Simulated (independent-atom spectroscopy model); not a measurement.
**X-ray reflectivity of Al₂O₃ / MgO**

Model calculation of the specular X-ray reflectivity by Parratt recursion with Névot-Croce roughness and Henke factors; no beam divergence or background; θ is the grazing angle of incidence, not 2θ. Photon energy 6930.3 eV; layers from the top.

| layer | density (g/cm³) | thickness (nm) | roughness of its top (nm) |
| --- | --- | --- | --- |
| Al₂O₃ | 3.79 | 6.17 | 0.55 |
| MgO | 3.58 | substrate | 0.33 |

(θ (°), log₁₀ R): (0.100, 0.00), (0.150, -0.01), (0.200, -0.01), (0.250, -0.02), (0.300, -0.03), (0.350, -0.71), (0.400, -1.15), (0.450, -1.45), (0.500, -1.71), (0.550, -1.93), (0.600, -2.13), (0.650, -2.32), (0.700, -2.50), (0.750, -2.67), (0.800, -2.83), (0.850, -2.97), (0.900, -3.10), (0.950, -3.21), (1.000, -3.31), (1.050, -3.41), (1.100, -3.49), (1.150, -3.58), (1.200, -3.67), (1.250, -3.75), (1.300, -3.85), (1.350, -3.94), (1.400, -4.05), (1.450, -4.15), (1.500, -4.26), (1.550, -4.37), (1.600, -4.48), (1.650, -4.58), (1.700, -4.67), (1.750, -4.75), (1.800, -4.82), (1.850, -4.89), (1.900, -4.95), (1.950, -5.01), (2.000, -5.07), (2.050, -5.14)

The reflectivity stays below one half from 0.35° on. Away from its ends the grid shows no minima deeper than 0.02 in log₁₀ R, and log₁₀ R is -5.1 at 2.05°.
